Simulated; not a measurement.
Here is the system:

WS₂:
```cif
data_S6W3
_chemical_formula_sum 'W3 S6'
_space_group_name_H-M_alt 'R3m :H'
_space_group_IT_number 160
_space_group_name_Hall 'R 3 -2"'
_cell_length_a 3.17339
_cell_length_b 3.17339
_cell_length_c 18.81541
_cell_angle_alpha 90.000
_cell_angle_beta 90.000
_cell_angle_gamma 120.000
loop_
_atom_site_label
_atom_site_type_symbol
_atom_site_symmetry_multiplicity
_atom_site_Wyckoff_symbol
_atom_site_fract_x
_atom_site_fract_y
_atom_site_fract_z
_atom_site_occupancy
W1 W 3 a 0.00000 0.00000 0.00067 1
S1 S 3 a 0.00000 0.00000 0.41690 1
S2 S 3 a 0.00000 0.00000 0.25113 1
```
(The calculation used a cell of 3 atoms; values per cell refer to that cell.)

This is the r²SCAN+D4-relaxed structure.

Question: All from r²SCAN+D4 (plane waves, PAW), unless another level is named. Give the Bader charges.

Answer: W +1.46, S -0.73 e.

The first step of the workflow began from a Materials Project structure, measured or hypothetical; the Crystallography Open Database files this formula in space group No. 160, but the cells were not matched. It is not the phase usual at ambient conditions (space group No. 194). The cell was relaxed with r²SCAN+D4 under the symmetry of its start; whether a distortion lowers the energy is not shown. No spin polarisation was allowed. Scalar-relativistic: spin–orbit coupling is off unless named, which matters more the heavier the elements.

Potentials: the later of the program's two PAW sets.
